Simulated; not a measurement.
## Ga2SnAs2: balancing the decomposition

The calculation used DFT PBE, scalar-relativistic, plane waves, PAW. All cells share a 420 eV cutoff and Γ-centred k meshes spaced at most about 0.3 Å⁻¹ (about 0.25 or finer for metals, 2π included). No spin polarisation.

Energies over the elements count from the elements' standard structures at the same level, with no fitted energy shifts. The references include grey tin.

Temperature and zero-point effects are left out. The reference form of As is held partly by dispersion forces, which this level lacks.

A trial structure of Ga2SnAs2 (reached from: LaMg2Si2 type (P4/mmm); relaxed: space group P4/mmm (No. 123), a = 3.815 Å, c = 7.753 Å) has a formation energy of 0.158 eV/atom. At its composition the lowest mixture among the elements and 5 reference phases computed alike (others may be missing) consists of these:

```csv
phase,source,ΔE_f (eV/atom)
Sn (solid),element,0.000
GaAs (F-43m),COD,-0.352
```

Question: Write the balanced decomposition and find its energy per atom, per formula unit and per mole of formula units.

Answer: Balancing Ga, Sn and As gives Ga2SnAs2 → Sn + 2 GaAs. The left side holds 5 atoms, and the products take 1/5 (Sn) and 4/5 (GaAs) of them. The mixture therefore lies at 1/5 × (0.000) + 4/5 × (-0.352) = -0.282 eV/atom. The reaction energy is -0.282 − (0.158) = -0.440 eV/atom. Times 5 atoms that is -2.200 eV per Ga2SnAs2, and times 96.485 it is -212 kJ per mole of Ga2SnAs2. Decomposition is downhill, so the trial structure is unstable against this mixture.
